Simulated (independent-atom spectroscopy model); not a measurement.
Simulated: specular X-ray reflectivity by Parratt recursion with Névot-Croce roughness and Henke factors; no beam divergence or background; θ is the grazing angle of incidence, not 2θ. Photon energy 8047.8 eV (λ = 1.5406 Å).

Question: A film of PbS lies on Si (density 2.33 g/cm³, roughness 0.9 nm). What thickness, density and surface roughness give this curve?

(θ (°), log₁₀ R): (0.100, -0.03), (0.150, -0.04), (0.200, -0.07), (0.250, -0.12), (0.300, -0.21), (0.350, -0.40), (0.400, -0.81), (0.450, -1.57), (0.500, -2.30), (0.550, -1.95), (0.600, -1.91), (0.650, -2.12), (0.700, -2.55), (0.750, -3.29), (0.800, -3.55), (0.850, -3.15), (0.900, -3.06), (0.950, -3.18), (1.000, -3.50), (1.050, -4.08), (1.100, -4.86), (1.150, -4.43), (1.200, -4.17), (1.250, -4.18), (1.300, -4.38), (1.350, -4.78), (1.400, -5.51), (1.450, -6.02), (1.500, -5.46), (1.550, -5.29), (1.600, -5.36), (1.650, -5.61), (1.700, -6.09), (1.750, -7.00), (1.800, -7.16), (1.850, -6.63), (1.900, -6.52), (1.950, -6.64), (2.000, -6.94), (2.050, -7.49)

Answer: The curve was made with thickness 12.7 nm, density 7.03 g/cm³ and roughness 0.94 nm. In a fit the fringe spacing fixes the thickness, the fringe contrast, and the critical angle where the film's is the higher one, the density, and the decay at high angle the roughness. Three successive clear minima on this grid, from 1.1° to 1.8°, give λ/(2Δsin θ) ≈ 13 nm without a refraction correction.
